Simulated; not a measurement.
SrTiO₃ (cubic perovskite)

```yaml
crystal:
  lattice:
    - [7.87283, 0.00000, 0.00000]
    - [3.93641, 3.93641, 0.00000]
    - [3.93641, 0.00000, 3.93641]
  atoms:
    - { symbol: Sr, position: [0.00000, 0.00000, 0.00000] }
    - { symbol: Sr, position: [0.50000, 0.00000, 0.00000] }
    - { symbol: Ti, position: [0.75000, 0.50000, 0.50000] }
    - { symbol: Ti, position: [0.25000, 0.50000, 0.50000] }
    - { symbol: O, position: [0.50000, 0.50000, 0.50000] }
    - { symbol: O, position: [0.00000, 0.50000, 0.50000] }
    - { symbol: O, position: [0.00000, 0.50000, 0.00000] }
    - { symbol: O, position: [0.50000, 0.50000, 0.00000] }
    - { symbol: O, position: [0.00000, 0.00000, 0.50000] }
    - { symbol: O, position: [0.50000, 0.00000, 0.50000] }
```

The atoms are displaced by Q × the pattern below (from a DFPT mode at R = (0.5, 0.5, 0.5), largest move 1; Q in Å), at fixed cell. It is one choice among 3 degenerate patterns. (q is in reciprocal vectors of the primitive cell; the cell shown is doubled to hold the pattern.)

```json
[
 {"atom": "O7", "x": "0.000", "y": "-1.000", "z": "0.000"},
 {"atom": "O8", "x": "0.000", "y": "1.000", "z": "0.000"},
 {"atom": "O9", "x": "0.000", "y": "0.000", "z": "1.000"},
 {"atom": "O10", "x": "0.000", "y": "0.000", "z": "-1.000"}
]
```

Atoms not listed stay in place.

All values below come from PBE (plane waves to 420 eV, PAW, scalar-relativistic). k mesh 8×8×8 (Γ-centred), Fermi-Dirac smearing 0.05 eV. The energy includes the smearing's −TS. SrTiO3 is run without spin polarisation. SrTiO3 was relaxed with its symmetry unable to fall. The zero of ΔE is the undisplaced structure.

| Q (Å) | ΔE (meV/cell) |
|---|---|
| -0.2750 | 20.7 |
| -0.2292 | 0.7 |
| -0.1833 | -6.9 |
| -0.1375 | -7.2 |
| -0.0917 | withheld |
| -0.0458 | -1.2 |
| 0.0000 | 0.0 |
| 0.0458 | -1.2 |
| 0.0917 | withheld |
| 0.1375 | -7.2 |
| 0.1833 | -6.9 |
| 0.2292 | 0.7 |
| 0.2750 | 20.7 |

Question: Fit an even polynomial form (powers 2, 4) to the given rows and predict ΔE at Q = -0.0917.

Answer: Least squares on the 11 given rows: ΔE = (-588.9)·Q² + (11420)·Q⁴, in meV/cell with Q in Å; root-mean-square residual 0.09 meV/cell. At -0.0917 the fit gives -4.1 meV/cell; the calculation gives -4.3 meV/cell, so the interpolation is off by 0.2 (+4.7 %). The quadratic term alone would give -5.0 meV/cell: it is negative, as the undisplaced cell is unstable along this move.

(A displaced cell: forces are minus the slopes of the energy, force constants its curvatures, and phonons follow from these.)
